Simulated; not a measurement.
Input:

Input:
```yaml
crystal:
  lattice:
    - [0.0, 4.1280108626, 4.2872367072]
    - [2.4017217651, 0.0, 4.2872367072]
    - [2.4017217651, 4.1280108626, 0.0]
  atoms:
    - { symbol: Ti, position: [0.5, 0.5, 0.5] }
    - { symbol: Ti, position: [0.75, 0.75, 0.75] }
    - { symbol: Si, position: [0.8371607784, 0.1628392216, 0.8371607784] }
    - { symbol: Si, position: [0.1628392216, 0.8371607784, 0.1628392216] }
    - { symbol: Si, position: [0.4128392216, 0.0871607784, 0.4128392216] }
    - { symbol: Si, position: [0.0871607784, 0.4128392216, 0.0871607784] }
kpoints:
  mp_grid: { grid: [11, 11, 11] }
basis: { xc_grid: 2 }
hamiltonian:
  xc: pbe
  pseudopotentials: { paw: { folder: ./paw }, kind: paw }
scf:
  occupations: { method: gaussian, width: 0.05 }
relax:
  f_tol: 0.01
  max_steps: 60
  cell: { stress_tol: 0.015 }
output: { eigenvalues: true }
```

Output (shortened):

```
Pseudopotential: Ti, paw, valence charge 12
Pseudopotential: Si, paw, valence charge 4
Functional definition: PBE
Crystal: 6 atoms, lattice volume = 85.010 Å³
Basis set: ecut = 420 eV, 1627 PW (Γ), exchange–correlation on 80×72×64 points (8 copies of the dense FFT grid, shifted against one another)
Bands: 26, of which v1, the nominal top of the filled ones, is band 20 counted from 1 (19 counted from 0)
Symmetry: 8 space group operations
Space group: Fddd (ITA 70), of the structure as read, at distance tolerance 4.4e-5 Å
k-points: 216 of 1331
SCF 1 converged in 7 iterations: F = -7545.927340 eV  dr2 = 1.66e-8
relax step   1: F+E_penalty+E_count = -7545.92734047 eV  Δ(F+E_penalty+E_count) = +0.000e0 eV  max|allowed force component| = 9.711e-3 eV/Å  Δτ_max = 0.0000 Å  P = +0.007 GPa  Ω = 85.010 Å³  (7 SCF iters, dr2 threshold 1.00e-7 eV, accepted)
Crystal: 6 atoms, lattice volume = 85.065 Å³
the search or the solves at the SCF's close seem to have found levels that the self-consistency loop had missed (the run counts 1) …
SCF 2 converged in 6 iterations: F = -7545.927424 eV  dr2 = 4.31e-11
relax step   2: F+E_penalty+E_count = -7545.92742360 eV  Δ(F+E_penalty+E_count) = -8.313e-5 eV  max|allowed force component| = 3.108e-3 eV/Å  Δτ_max = 0.0010 Å  P = -0.036 GPa  Ω = 85.065 Å³  energy of the carried Pulay correction = -9.215e-6 eV  (6 SCF …
Crystal: 6 atoms, lattice volume = 85.042 Å³
SCF 3 converged in 6 iterations: F = -7545.927471 eV  dr2 = 2.19e-12
relax step   3: F+E_penalty+E_count = -7545.92747066 eV  Δ(F+E_penalty+E_count) = -4.706e-5 eV  max|allowed force component| = 3.027e-3 eV/Å  Δτ_max = 0.0000 Å  P = -0.010 GPa  Ω = 85.042 Å³  energy of the carried Pulay correction = -5.084e-6 eV  (6 SCF …
Crystal: 6 atoms, lattice volume = 85.038 Å³
SCF 4 converged in 6 iterations: F = -7545.927473 eV  dr2 = 1.20e-13
relax step   4: F+E_penalty+E_count = -7545.92747332 eV  Δ(F+E_penalty+E_count) = -2.668e-6 eV  max|allowed force component| = 2.035e-3 eV/Å  Δτ_max = 0.0002 Å  P = -0.003 GPa  Ω = 85.038 Å³  energy of the carried Pulay correction = -4.282e-6 eV  (6 SCF …
Crystal: 6 atoms, lattice volume = 85.038 Å³
SCF 5 converged in 8 iterations: F = -7545.927477 eV  dr2 = 8.99e-18
relax step   5: F+E_penalty+E_count = -7545.92747667 eV  Δ(F+E_penalty+E_count) = -3.345e-6 eV  max|allowed force component| = 2.034e-3 eV/Å  Δτ_max = 0.0000 Å  P = -0.003 GPa  Ω = 85.038 Å³  stress off target by 7.75e-3 GPa  SCF on the basis re-selected at …
SCF converged after 8 iterations
Stability not checked: this state was not tested for a lower state beside it, because too few of the mixer's solves of this state at the end of the SCF gave a …
Free energy (F): -7545.927477 eV
Harris-Foulkes:  -7545.927477 eV  (|F-HF|=0.00e0)
Internal energy: -7545.924577 eV  (E = F + TS)
E sigma→0 (E₀):  -7545.926027 eV
Entropy (-TS):   -0.002900 eV (-0.483 meV/atom)
Fermi energy:    12.395106 eV
--- Per-component energies (eV) ---
  E_band       = -223.231907
  E_kinetic    = 733.575002
  E_local      = -2146.936414  (includes V_loc(G=0)·N_el)
  E_nonlocal   = 210.542393
  E_hartree    = 911.539120
  E_xc         = -464.477967
  E_vxc        = -490.662010  (∫ρ·V_xc dr)
  E_paw        = -4129.802323  (= ΣΔE_a)
  E_vpaw       = -352.829099  (= ΣTr[D̂ρ^β])
  E_aug_tail   = -0.000019  (compensation charges beyond the density's cutoff)
  E_ewald      = -2660.364369
  E_smearing   = -0.002900  (= −TS)
  E_closure    =  0.000000  (closes the sum)
  Σ components = -7545.927477   (vs F -7545.927477, Δ=0.00e0)
--- Forces (eV/Å), atoms counted from 1 ---
  atom   1  Ti     0.00000000     0.00000000     0.00000000
  atom   2  Ti     0.00000000     0.00000000     0.00000000
  atom   3  Si     0.00000000     0.00203399     0.00000000
  atom   4  Si     0.00000000    -0.00203399     0.00000000
  atom   5  Si     0.00000000    -0.00203399     0.00000000
  atom   6  Si     0.00000000     0.00203399     0.00000000
  max |Σ_I F_I| component: 0.00e0 eV/Å
--- Stress (GPa, compression-positive) ---
       -0.007746       0.000000       0.000000
        0.000000      -0.004601       0.000000
        0.000000       0.000000       0.003278
  P = ⅓ Tr σ = -0.0030 GPa (-0.030 kbar)
--- Band table (eV; the first three rows and the last of 216) ---
  k-point 0: bands = ["-43.8821", "-43.8552", "-20.2632", "-20.2590", "-20.1780", "-20.1637", "-20.1516", "-20.1426", "-0.1131", "5.7110", "6.6562", "7.0502", "7.4179", "8.6528", "8.6697", "9.8874", "10.1456", "10.3377", "10.6237", "11.0539", "11.4849", …
  k-point 1: bands = ["-43.8816", "-43.8556", "-20.2631", "-20.2584", "-20.1803", "-20.1637", "-20.1511", "-20.1426", "-0.0271", "5.5920", "6.2528", "6.9585", "7.6820", "8.6183", "8.8540", "9.8673", "10.0473", "10.3047", "10.9695", "11.0797", "11.4647", …
  k-point 2: bands = ["-43.8804", "-43.8568", "-20.2646", "-20.2550", "-20.1867", "-20.1636", "-20.1501", "-20.1422", "0.2270", "5.3036", "5.5296", "6.8730", "7.7511", "8.5397", "9.2984", "9.5273", "10.4114", "10.5006", "11.2125", "11.2801", "11.6006", …
  k-point 215: bands = ["-43.8688", "-43.8683", "-20.2373", "-20.2336", "-20.2070", "-20.2022", "-20.1448", "-20.1433", "1.8420", "1.8546", "6.4423", "7.1021", "7.7481", "8.5851", "9.3895", "9.6431", "10.8130", "10.8830", "11.4000", "11.4369", "13.1951", …
--- Relaxed structure (4 steps of the walk, 4 accepted, 1 SCFs on fresh bases) ---
  F+E_penalty+E_count = -7545.92747667 eV   max|allowed force component| = 2.034e-3 eV/Å   (the final SCF, on the basis selected at the relaxed cell)
  cell:  # Å, volume = 85.0377 Å³
    - [0.0, 4.132328302284241, 4.285360826671671]
    - [2.401038624331614, 0.0, 4.285360826671671]
    - [2.401038624331614, 4.132328302284241, 0.0]
  atoms:
    - { symbol: Ti, position: [0.5000000000000001, 0.5000000000000001, 0.4999999999999999] }
    - { symbol: Ti, position: [0.7500000000000002, 0.75, 0.7499999999999999] }
    - { symbol: Si, position: [0.8372990644039086, 0.16270093559609167, 0.8372990644039083] }
    - { symbol: Si, position: [0.16270093559609172, 0.8372990644039084, 0.16270093559609144] }
    - { symbol: Si, position: [0.4127009355960916, 0.0872990644039085, 0.4127009355960915] }
    - { symbol: Si, position: [0.0872990644039085, 0.4127009355960916, 0.08729906440390839] }
```

Cost: about 60 core-seconds (a rough figure) on shared cores.

The PBE relaxation kept the symmetry of its start. The run is not spin-polarised.

Potentials: the earlier of the program's two PAW sets.

The program is a plane-wave DFT code.
